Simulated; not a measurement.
Given:

PtS:
```cif
data_Pt2S2
_chemical_formula_sum 'Pt2 S2'
_space_group_name_H-M_alt 'P42/mmc'
_space_group_IT_number 131
_space_group_name_Hall '-P 4c 2'
_cell_length_a 3.53185
_cell_length_b 3.53185
_cell_length_c 6.11149
_cell_angle_alpha 90.000
_cell_angle_beta 90.000
_cell_angle_gamma 90.000
loop_
_atom_site_label
_atom_site_type_symbol
_atom_site_symmetry_multiplicity
_atom_site_Wyckoff_symbol
_atom_site_fract_x
_atom_site_fract_y
_atom_site_fract_z
_atom_site_occupancy
Pt1 Pt 2 c 0.00000 0.50000 0.00000 1
S1 S 2 e 0.00000 0.00000 0.25000 1
```

This is the PBE-relaxed structure.

Problem. All from the unnamed program at the PBE level (PAW), unless another level is named. Estimate the electron effective mass.

Solution. 0.82, 1.2, 1.2 mₑ (principal values).

Problem. Next, the band gap?

Solution. 0.42 eV (direct).

Problem. Give the valence-band maximum.

Solution. at M.

Space group P4_2/mmc. A made-up cell: these elements were put on the sites of a structure type; the Crystallography Open Database files this formula in space group No. 131, but the cells were not matched. Whether it is the stable phase at ambient conditions was not checked. The PBE relaxation kept the symmetry of its start; its stability against distortions is not shown here. No spin polarisation was allowed. Scalar-relativistic: spin–orbit coupling is off unless named, which matters more the heavier the elements.

Potentials: the later of the program's two PAW sets.
